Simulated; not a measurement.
A generated cell, not matched to a known phase here, of HfTiSi₄: C2/m (No. 12), mS24; a = 15.623 Å, b = 3.591 Å, c = 7.192 Å, α = γ = 90.00°, β = 117.38°; Si 4i (0.441, 0.500, 0.058); Si 4i (0.057, 0.000, 0.424); Si 4i (0.248, 0.000, 0.376); Si 4i (0.248, 0.500, 0.127); Hf 4i (0.397, 0.000, 0.273); Ti 4i (0.105, 0.500, 0.230). Level of theory: PBEsol (plane waves to 420 eV, PAW, scalar-relativistic). Element references, the lowest calculated here: Hf (P6₃/mmc), Si (Fd-3m), Ti (P6₃/mmc).

Total energies (eV/atom, σ → 0; comparable only within this code, potentials and settings):

| phase | E (eV/atom) |
|---|---|
| HfTiSi4 (C2/m) | -3426.968 |
| Hf (P6₃/mmc) | -15598.026 |
| Si (Fd-3m) | -621.492 |
| Ti (P6₃/mmc) | -2473.897 |
| TiSi2 (Cmcm) | -1239.633 |

**Question.** What is the formation energy of this C2/m form of HfTiSi4 from the elements?

**Answer.** E_f = -3426.968 − [1 × (-15598.026) + 1 × (-2473.897) + 4 × (-621.492)] / 6 = -0.65 eV/atom (-3.9 eV per formula unit).

A lower structure of this composition may exist.

Static energies, no anion corrections, no zero-point energy. Values are rounded to 0.01 eV/atom. Not shown to be the ambient phase of their composition (a lower form may be missing, and a cell relaxed within its start's symmetry can be a saddle point): HfTiSi4 (C2/m). TiSi2 (Cmcm) is the metastable C49 form; the ambient phase is C54 (Fddd). Spin-orbit coupling is missing from these energies, which matters for elements this heavy. The compounds carry no spin polarisation.
